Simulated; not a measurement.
# LaSb2Au2 single point

The input, for the program (plane waves, PAW):

```yaml
crystal:
  lattice:
    - [0.0, 4.803136, 0.0]
    - [4.803136, 0.0, 0.0]
    - [2.401568, 2.401568, -5.485761]
  atoms:
    - { symbol: Sb, position: [0.375, 0.375, 0.25] }
    - { symbol: Sb, position: [0.625, 0.625, 0.75] }
    - { symbol: La, position: [0.0, 0.0, 0.0] }
    - { symbol: Au, position: [0.75, 0.25, 0.5] }
    - { symbol: Au, position: [0.25, 0.75, 0.5] }
  symmetry: { tolerance: 0.0003 }
kpoints:
  mp_grid: { grid: [8, 8, 8], shift: [0, 0, 0] }
  band_path:
    path:
      - [0.0, 0.0, 0.0]
      - [0.5, 0.5, 0.5]
      - [0.5, 0.5, 0.25]
      - [0.0, 0.5, 0.0]
      - [0.0, 0.0, 0.0]
      - [0.0, 0.0, -0.5]
      - [0.0, 0.40417341, -0.29791329]
      - [0.0, 0.59582659, 0.29791329]
      - [0.0, 0.0, 0.0]
      - [0.5, 0.5, 0.5]
      - [0.40417341, 0.59582659, 0.5]
    npoints: 6
magnetization:
  spin_polarized: false
scf:
  occupations: { method: gaussian, width: 0.0338 }
  lower_state_search: "off"
  max_iter: 200
hamiltonian:
  pseudopotentials: { kind: paw }
  xc: pbe
basis:
  ecutwfc: 420
  fft_grid_basis: typed
output:
  forces: true
  stress: true
  eigenvalues: true
  bader: true
  populations: true
  elf: true
  write_potential: true
  volumetric_format: npy
  dos:
    e_range: [-12, 8]
    de: 0.05
    projected: { site_lists: { Au: [Au], La: [La], Sb: [Sb] } }
checkpoint:
  read: saved_state
```

The run starts from an earlier solution of this cell. 

Excerpt of what it printed:

```
SCF iter   1: F=—  Δρ=1.68e-3  dr2=7.95e-3
SCF iter   2: F=—  Δρ=9.62e-4  dr2=3.21e-3
SCF iter   3: F=—  Δρ=3.88e-4  dr2=6.53e-4
SCF iter   4: F=—  Δρ=1.33e-4  dr2=2.99e-5
SCF iter   5: F=—  Δρ=5.04e-5  dr2=4.14e-6
SCF iter   6: F=—  Δρ=1.59e-5  dr2=3.17e-7
SCF iter   7: F=-45519.7601 eV  Δρ=3.54e-6  dr2=1.78e-8
Free energy (F): -45519.7601 eV
Harris-Foulkes:  -45519.7601 eV  (|F-HF|=3.57e-9)
Internal energy: -45519.7583 eV  (E = F + TS)
E sigma→0 (E₀):  -45519.7592 eV
Entropy (-TS):   -0.0017 eV (-0.345 meV/atom)
Fermi energy:    14.3059 eV
--- Per-component energies (eV) ---
  E_band       = -930.0352
  E_kinetic    = 1817.0982
  E_local      = -8814.0033  (includes V_loc(G=0)·N_el)
  E_nonlocal   = 970.1435
  E_hartree    = 3885.5443
  E_xc         = -873.5250
  E_vxc        = -892.4559  (∫ρ·V_xc dr)
  E_paw        = -33984.2495  (= ΣΔE_a)
  E_vpaw       = -1781.9100  (= ΣTr[D̂ρ^β])
  E_aug_tail   = 0.0029  (compensation charges beyond the density's cutoff)
  E_ewald      = -8520.7693
  E_smearing   = -0.0017  (= −TS)
--- Forces (eV/Å), atoms counted from 1 ---
  atom   1  Sb     0.0000     0.0000    -0.5505
  atom   2  Sb     0.0000     0.0000     0.5505
  atom   3  La     0.0000     0.0000     0.0000
  atom   4  Au     0.0000     0.0000     0.0000
  atom   5  Au     0.0000     0.0000     0.0000
--- Stress (GPa, compression-positive) ---
        1.8311       0.0000       0.0000
        0.0000       1.8311       0.0000
        0.0000       0.0000       5.1471
  P = ⅓ Tr σ = 2.9364 GPa (29.364 kbar)
```

Origin: a known structure type with other elements, at an estimated volume, so it need not be a known compound. Caveats: f levels without a U or exact exchange are poorly placed.

Cost: the run behind this (5 atoms in its input) took 55 s on one thread (processor not recorded). The program was a development build.
